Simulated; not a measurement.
TiNi3 in space group P6_3/mmc (No. 194; Ni on 6h, Ti on 2c) under volume change, r²SCAN (plane waves, PAW), shape and atoms relaxed at each volume.

```json
[
 {"V (Å³/atom)": "10.378", "E − E(relaxed) (meV/atom)": "73.0", "P (GPa)": "24.84"},
 {"V (Å³/atom)": "10.720", "E − E(relaxed) (meV/atom)": "30.6", "P (GPa)": "15.16"},
 {"V (Å³/atom)": "11.062", "E − E(relaxed) (meV/atom)": "7.2", "P (GPa)": "6.95"},
 {"V (Å³/atom)": "11.404", "E − E(relaxed) (meV/atom)": "0.0", "P (GPa)": "0.00"},
 {"V (Å³/atom)": "11.747", "E − E(relaxed) (meV/atom)": "6.5", "P (GPa)": "-5.90"},
 {"V (Å³/atom)": "12.089", "E − E(relaxed) (meV/atom)": "24.5", "P (GPa)": "-10.89"},
 {"V (Å³/atom)": "12.431", "E − E(relaxed) (meV/atom)": "52.4", "P (GPa)": "-15.12"}
]
```

### Question
What does a third-order Birch–Murnaghan fit give for V₀, B₀ and B′?

### Answer
V₀ = 11.40 Å³/atom, B₀ = 213 GPa, B′ = 4.5.

The start of the workflow was typed in or built on a structure type; the Crystallography Open Database files this formula in space group No. 194, but the cells were not matched. Its standing as an ambient phase is unchecked. Symmetry was held in the r²SCAN relaxation; whether a distortion lowers the energy is not shown. The workflow began spin-polarised and lost its moments.

Potentials: the earlier of the program's two PAW sets. The files were generated under PBE; for other functionals the program regenerates the frozen cores, and for LDA and PBEsol the local potential too.
